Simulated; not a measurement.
## Structure search for ZrTaN

The calculation used DFT PBE, scalar-relativistic, plane waves, PAW. Settings: cutoff 420 eV, Γ-centred meshes spaced at most about 0.3 Å⁻¹, and about 0.25 Å⁻¹ or finer for metals (2π included), Gaussian smearing. No spin polarisation.

The zero of energy is the elements' standard structures at the same level (N₂ as a molecule); no fitted shifts are applied.

These are static total energies at zero pressure. Only the structures computed here compete, so a lower one can exist. These runs have no spin–orbit coupling, which can matter for Ta.

Invented guesses were relaxed alike, and ends that match in structure were merged. ΔE counts from the first row. Coordination counts N atoms around Ta and Zr (those within 1.25 times the shortest such distance or 1.15 times the sum of covalent radii, 1.27 where that leaves under three; the shortest distance is added where it exceeds 1.18 times the sum of covalent radii). The ends were matched against large subsets of the Crystallography Open Database and the Materials Project, so a missing match doesn't prove that a structure is unreported.

```tsv
#	reached from	type and space group	atoms	Å³/atom	coordination	ΔE (meV/atom)	gap on mesh (eV)	in databases	checks
1	TaMoN type (P4/nmm)	P4/nmm (No. 129)	6	14.6	Zr 5, Ta 1	0	0.00	no match	no imaginary mode on a 2×2×1 q mesh
2	LiHPd type (P4/mmm)	P4/mmm (No. 123)	3	14.7	Zr 2, Ta 4	199	0.00	no match	-
3	CaMnSn type (P4/nmm)	P4/nmm (No. 129)	6	16.2	Zr 4, Ta 1	322	0.00	no match	-
4	HoCoC type (P4_2/mmc)	P4_2/mmc (No. 131)	6	16.1	Zr 4, Ta 2	503	0.00	no match	-
5	SrPPt type (P-6m2)	P-6m2 (No. 187)	3	17.9	Zr 6 from 3.3 Å, Ta 3	1042	0.00	no match	-
6	random cell	P4/mmm (No. 123)	3	17.8	Zr 8 from 3.7 Å, Ta 4	1144	0.00	no match	-
```

The lowest: Space group P4/nmm (No. 129), tetragonal, a = 3.340 Å, c = 7.851 Å. Zr is surrounded by 1 N at 2.22 Å, 4 N at 2.36 Å, 4 Ta at 3.17 Å, 8 Zr at 3.24–3.34 Å and 1 Ta at 3.52 Å; Ta has 1 N at 2.11 Å, 4 Ta at 2.75 Å, 4 Zr at 3.17 Å, 4 Ta at 3.34 Å and 1 Zr at 3.52 Å; N has 1 Ta at 2.11 Å, 1 Zr at 2.22 Å and 4 Zr at 2.36 Å. Its energy over the elements is −1.13 eV/atom. A negative formation energy is needed for stability but isn't enough: competing phases decide. An observed structure of this formula, if there is one, may be missing.

```xyz
6
Lattice="3.3403 0.0000 0.0000 0.0000 3.3403 0.0000 0.0000 0.0000 7.8515" Properties=species:S:1:pos:R:3 pbc="T T T"
Zr    0.0000    1.6701    5.0326
Zr    1.6701    0.0000    2.8188
Ta    1.6701    0.0000    7.1471
Ta    0.0000    1.6701    0.7044
N     0.0000    1.6701    2.8119
N     1.6701    0.0000    5.0396
```

The second: Space group P4/mmm (No. 123), tetragonal, a = 3.054 Å, c = 4.731 Å. Zr has 2 N at 2.37 Å, 4 Zr at 3.05 Å and 8 Ta at 3.20 Å; around Ta lie 4 N at 2.16 Å, 4 Ta at 3.05 Å and 8 Zr at 3.20 Å; N is surrounded by 4 Ta at 2.16 Å and 2 Zr at 2.37 Å. Counting N atoms around Ta and Zr, the first has Zr 5, Ta 1 and the second has Zr 2, Ta 4. Cells relaxed within their symmetry can be saddle points. Some candidate types were left out of the draw beforehand, so a known form may be missing.
